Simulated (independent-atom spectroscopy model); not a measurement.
Model calculation of the refractive index n = 1 − δ + i β from Henke atomic scattering factors, independent atoms; the tables cover 30 eV to 30 keV.

The intended calculation: K₂RbYV₂O₈, density 3.227 g/cm³, photon energy 9251.7 eV.

Q: This was typed. What does the program do?

```yaml
formula: K8Rb2YVO2
density: 3.227   # g/cm3
photon_energy: 9251.7   # eV
```

A: It runs and returns δ = 7.298e-06, β = 3.036e-07. The atom counts were typed in reverse order, K₈Rb₂YVO₂ for K₂RbYV₂O₈. The sound input gives δ = 7.285e-06 and β = 2.671e-07.
